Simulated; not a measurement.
# Barrier of one jump, O in TiAl

Method: DFT PBE, scalar-relativistic, plane waves, PAW. Settings: 420 eV cutoff, 4×4×4 k-mesh, shifted by half a step, Gaussian smearing of 0.10 eV, no spin polarisation.

Host crystal, relaxed:

```xyz
2
Lattice="2.8216 0.0000 0.0000 0.0000 2.8216 0.0000 0.0000 0.0000 4.0783" Properties=species:S:1:pos:R:3 pbc="T T T"
Ti    1.4108    1.4108    2.0391
Al    0.0000    0.0000    0.0000
```

In a supercell of 16 host sites, interstitial O hops to an equivalent place, moving 1.56 Å between the relaxed ends. Climbing-image nudged elastic band at fixed cell with images 0 (start) to 6 (end), the path measured over all atoms, converged to 0.05 eV/Å; the order of the saddle wasn't checked, and the small cell leaves errors of about a tenth of an eV. 

Supercell rows in host cell vectors: 2 0 1; 0 -2 -1; 0 2 -1. O was set at (0.000, 0.500, 0.250) of the host cell.

At the relaxed start O has 2 Al at 1.79 Å, 2 Ti at 1.99 Å.

(1) What barrier does the band give, and what surrounds the atom at the top?

## Answers

(1) 0.10 eV at image 4, where O has 2 Al at 1.78 Å, 2 Ti at 2.06 Å, 2 Ti at 2.83 Å.

Cost: 1 run of about 68 core-minutes, on Intel Xeon Processor @ 2.50GHz (Skylake/Cascade Lake) (shared hosts).